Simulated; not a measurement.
Input:

LiPS$_{3}$:
Space group C2/m (No. 12); a = 11.2339 Å, b = 7.0633 Å, c = 6.6116 Å, α = γ = 90.00°, β = 125.90°

```csv
atom,site,symmetry,x,y,z
Li,4g,2,0.0000,0.2424,0.0000
P,4i,m,0.1519,0.0000,0.5770
S,4h,2,0.5000,0.2795,0.5000
S,4i,m,0.1942,0.0000,0.3227
S,4i,m,0.1801,0.5000,0.0656
```
(The calculation used a cell of 10 atoms; values per cell refer to that cell.)

This is the r²SCAN-relaxed structure.

Task: All from plane-wave PAW r²SCAN, unless another level is named. Give the Bader charges.

Result: Li +0.91, P +1.64, S -1.01 to -0.59 e.

The workflow started from an entry of the Crystallography Open Database (COD). Whether it is the stable phase at ambient conditions was not checked. Symmetry was held in the r²SCAN relaxation; whether a distortion lowers the energy is not shown.

Potentials: the later of the program's two PAW sets.
